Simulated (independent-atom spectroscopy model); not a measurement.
## X-ray reflectivity of CuO / Si

Calculated: specular X-ray reflectivity by Parratt recursion with Névot-Croce roughness and Henke factors; no beam divergence or background; θ is the grazing angle of incidence, not 2θ. Photon energy 8047.8 eV; layers from the top.

```
layer  density (g/cm³)  thickness (nm)  roughness of its top (nm)
  CuO             5.84            33.4                       0.65
   Si             2.33       substrate                       0.19
```

| θ (°) | log₁₀ R |
| --- | --- |
| 0.08 | 0.00 |
| 0.11 | -0.01 |
| 0.14 | -0.01 |
| 0.17 | -0.01 |
| 0.2 | -0.01 |
| 0.23 | -0.02 |
| 0.26 | -0.02 |
| 0.29 | -0.03 |
| 0.32 | -0.07 |
| 0.35 | -0.92 |
| 0.38 | -0.65 |
| 0.41 | -1.39 |
| 0.44 | -1.41 |
| 0.47 | -1.23 |
| 0.5 | -1.94 |
| 0.53 | -2.12 |
| 0.56 | -1.67 |
| 0.59 | -1.94 |
| 0.62 | -3.05 |
| 0.65 | -2.28 |
| 0.68 | -2.08 |
| 0.71 | -2.48 |
| 0.74 | -3.57 |
| 0.77 | -2.60 |
| 0.8 | -2.44 |
| 0.83 | -2.85 |
| 0.86 | -4.06 |
| 0.89 | -2.95 |
| 0.92 | -2.75 |
| 0.95 | -3.10 |
| 0.98 | -4.56 |
| 1.01 | -3.33 |
| 1.04 | -3.04 |
| 1.07 | -3.29 |
| 1.1 | -4.56 |
| 1.13 | -3.76 |
| 1.16 | -3.32 |
| 1.19 | -3.46 |
| 1.22 | -4.34 |
| 1.25 | -4.30 |
| 1.28 | -3.61 |
| 1.31 | -3.62 |
| 1.34 | -4.22 |
| 1.37 | -5.09 |
| 1.4 | -3.94 |
| 1.43 | -3.81 |
| 1.46 | -4.19 |
| 1.49 | -5.85 |
| 1.52 | -4.32 |
| 1.55 | -4.02 |

The reflectivity stays below one half from 0.35° on. Away from its ends the grid shows 11 minima deeper than 0.02 in log₁₀ R, and log₁₀ R is -4.0 at 1.55°.
